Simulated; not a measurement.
WC2:
```cif
data_C4W2
_chemical_formula_sum 'W2 C4'
_space_group_name_H-M_alt 'P63/mmc'
_space_group_IT_number 194
_space_group_name_Hall '-P 6c 2c'
_cell_length_a 3.25354
_cell_length_b 3.25354
_cell_length_c 9.38797
_cell_angle_alpha 90.000
_cell_angle_beta 90.000
_cell_angle_gamma 120.000
loop_
_atom_site_label
_atom_site_type_symbol
_atom_site_symmetry_multiplicity
_atom_site_Wyckoff_symbol
_atom_site_fract_x
_atom_site_fract_y
_atom_site_fract_z
_atom_site_occupancy
W1 W 2 c 0.33333 0.66667 0.25000 1
C1 C 4 f 0.66667 0.33333 0.15981 1
```

Relaxed at zero pressure with r²SCAN+D4 in a plane-wave PAW code.

The volume is raised by 3 % and shape and atoms relax at that volume. What pressure results, and how do the axes share the change?

-0.7 GPa; a 0.1 %, b 0.1 %, c 2.8 %; the energy rises by 1 meV/atom.

Give the new structure.


Space group P6₃/mmc (No. 194); a = 3.2570 Å, b = 3.2570 Å, c = 9.6488 Å, α = 90.00°, β = 90.00°, γ = 120.00°

```json
[
 {"atom": "W", "site": "2c", "symmetry": "-6m2", "x": "0.3333", "y": "0.6667", "z": "0.2500"},
 {"atom": "C", "site": "4f", "symmetry": "3m.", "x": "0.6667", "y": "0.3333", "z": "0.1623"}
]
```

The phase is kept; no other phase was compared at this pressure.

Space group P6_3/mmc. The start of the workflow was typed in or built on a structure type; neither database checked (COD, Materials Project) lists it. Its standing as an ambient phase is unchecked. The r²SCAN+D4 relaxation kept the symmetry of its start; its stability against distortions is not shown here. No spin polarisation was allowed. Its formation energy is positive at this level, so the cell may be metastable or incomplete. Scalar-relativistic: spin–orbit coupling is off unless named, which matters more the heavier the elements.

Potentials: the earlier of the program's two PAW sets. The files were generated under PBE; for other functionals the program regenerates the frozen cores, and for LDA and PBEsol the local potential too.
